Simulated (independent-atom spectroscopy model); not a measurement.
X-ray reflectivity of Ga₂O₃ / Al₂O₃

Model calculation of the specular X-ray reflectivity by Parratt recursion with Névot-Croce roughness and Henke factors; no beam divergence or background; θ is the grazing angle of incidence, not 2θ. Photon energy 8047.8 eV; layers from the top.

```csv
layer,density (g/cm³),thickness (nm),roughness of its top (nm)
Ga₂O₃,5.07,16.7,0.36
Al₂O₃,3.95,substrate,0.96
```

(θ (°), log₁₀ R): (0.100, -0.01), (0.150, -0.01), (0.200, -0.02), (0.250, -0.02), (0.300, -0.19), (0.350, -0.77), (0.400, -1.47), (0.450, -1.63), (0.500, -1.76), (0.550, -2.05), (0.600, -2.37), (0.650, -2.49), (0.700, -2.53), (0.750, -2.66), (0.800, -2.87), (0.850, -3.06), (0.900, -3.12), (0.950, -3.16), (1.000, -3.27), (1.050, -3.42), (1.100, -3.56), (1.150, -3.62), (1.200, -3.66), (1.250, -3.75), (1.300, -3.87), (1.350, -3.98), (1.400, -4.04), (1.450, -4.09), (1.500, -4.16), (1.550, -4.26), (1.600, -4.35), (1.650, -4.42), (1.700, -4.47), (1.750, -4.54), (1.800, -4.62), (1.850, -4.69), (1.900, -4.76), (1.950, -4.82), (2.000, -4.89), (2.050, -4.96), (2.100, -5.03), (2.150, -5.09), (2.200, -5.15), (2.250, -5.22), (2.300, -5.28), (2.350, -5.35), (2.400, -5.41), (2.450, -5.48), (2.500, -5.54), (2.550, -5.60), (2.600, -5.67), (2.650, -5.73), (2.700, -5.79), (2.750, -5.85), (2.800, -5.92), (2.850, -5.98), (2.900, -6.04), (2.950, -6.11), (3.000, -6.17), (3.050, -6.23)

The reflectivity stays below one half from 0.35° on. Away from its ends the grid shows no minima deeper than 0.02 in log₁₀ R, and log₁₀ R is -6.2 at 3.05°.
